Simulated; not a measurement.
A starting guess for Ga₂W:

```xyz
6
Lattice="0.0000 4.1531 4.5712 2.4487 0.0000 4.5712 2.4487 4.1531 0.0000" Properties=species:S:1:pos:R:3 pbc="T T T"
Ga     1.2244     0.6567     2.2856
Ga     1.2244     3.4964     2.2856
Ga     2.4487     1.4199     4.5712
Ga     2.4487     6.8863     4.5712
W      3.6730     6.2297     6.8568
W      2.4487     4.1531     4.5712
```

What pressure and largest force component does DFT-PBE with PAW potentials find here?

-0.3 GPa and 0.35 eV/Å.

Cell and atoms are relaxed under the start's symmetry. What changes?

The volume grows by 0.0 % and the energy changes by -32 meV/atom; space group Fddd. Structure at the end of this first relaxation, on a coarse k-mesh:
```xyz
6
Lattice="0.0000 4.2078 4.4058 2.5077 0.0000 4.4058 2.5077 4.2078 0.0000" Properties=species:S:1:pos:R:3 pbc="T T T"
Ga     1.2539     0.7022     2.2029
Ga     1.2539     3.5056     2.2029
Ga     2.5077     1.4017     4.4058
Ga     2.5077     7.0139     4.4058
W      3.7616     6.3117     6.6087
W      2.5077     4.2078     4.4058
```

The start of the workflow was typed in or built on a structure type; neither database checked (COD, Materials Project) lists it. Whether it is the stable phase at ambient conditions was not checked. Symmetry was held in the PBE relaxation; its stability against distortions is not shown here. The run is not spin-polarised. Scalar-relativistic: spin–orbit coupling is off unless named, which matters more the heavier the elements.

Potentials: the later of the program's two PAW sets.
